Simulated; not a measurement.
**RbAu5: pressure against volume**

RbAu5, P6/mmm, a = 5.754 Å, c = 4.449 Å. The structure is a COD entry; whether it is the stable form wasn't checked. The program: PBEsol, PAW, 420 eV, Γ-centred 6×6×8 mesh on 6 atoms, Gaussian smearing 0.10 eV; no spin polarisation. Shape and atoms are relaxed at each volume; pressure is positive in compression.

| V (Å³/atom) | P (GPa) |
| --- | --- |
| 18.706 | ? |
| 19.344 | 11.49 |
| 19.982 | 6.88 |
| 20.620 | 3.08 |
| 21.257 | 0.01 |
| 21.895 | -2.34 |
| 22.533 | -4.05 |
| 23.383 | -5.90 |

Task: Take V0 = 21.257 Å³/atom, count pressures from its P0 = 0.01 GPa, fit the third-order Birch–Murnaghan form to the other rows, and predict the missing pressure.

Result: With the Eulerian strain f = ½[(V0/V)^(2/3) − 1] and y = (P − P0)/[3f(1 + 2f)^(5/2)], the form is the line y = B0 + 1.5 B0 (B0′ − 4) f. Rows (f, y): 0.03244, 100.8; 0.02105, 98.1; 0.01025, 94.9; -0.00976, 84.3; -0.01906, 78.2; -0.03079, 75.0. Means f = 0.0006883, y = 88.550; Σ(Δf)² = 0.003004, ΣΔfΔy = 1.319; the slope is their ratio. y = 88.25 + 439.2 f GPa, so B0 = 88.2 GPa and B0′ = 4 + 2 × (439.2)/(3 × 88.25) = 7.32. At V = 18.706, f = 0.04448, y = 107.79 and P = 17.81 GPa. The run gave 17.14 GPa, so the fit is 0.67 GPa too high, 2.9 % of the span of the series, against an rms of 0.09 GPa on the fitted rows. The row lies outside the fitted range. The points of y bend away from a line: a fourth-order term fitted to them gives P = 17.37 GPa at this row's volume (the line 17.81, the run 17.14).

Spin–orbit coupling is left out, which can shift energies with elements as heavy as these.

Wall times with 6 atoms in the input, where recorded: PBEsol fixed-volume relaxation (7 runs), 15 to 62 s each; PBEsol cell relaxation, 54 s. They ran on one thread of AMD EPYC 9R45 (Zen 5) or Arm Neoverse V2. Launch command: `dft run input.yaml --threads 1 --pin off --max-ram 2560MiB --backend cpu --events-out ev --progress --plain --runs-dir out`. Each time covers all that its run computed. The hosts were shared with other jobs. The program was a development build.
